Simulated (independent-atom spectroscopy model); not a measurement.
**Electron backscattering and penetration of Li₃CrPCO₇**

Material: Li₃CrPCO₇, density 2.785 g/cm³ (from a DFT-relaxed cell). Monte Carlo simulation with 6000 electron tracks, free-atom Dirac elastic cross sections and the Joy-Luo stopping power; no straggling, secondaries or channelling.

Beam tilt 45° from the normal.

| beam (keV) | backscatter coefficient | mean exit energy / beam energy | depth holding 99 % of tracks (nm) | median deposition depth (nm) | radius holding 90 % of exits (nm) |
| --- | --- | --- | --- | --- | --- |
| 2 | 0.23 | 0.62 | 61 | 18 | 42 |
| 10 | 0.24 | 0.64 | 880 | 280 | 650 |
| 20 | 0.23 | 0.64 | 2900 | 920 | 2100 |

Run: 0.86 s of CPU time on 1 thread of Intel(R) Xeon(R) Processor @ 2.60GHz (shared host), peak memory 0.87 GiB.
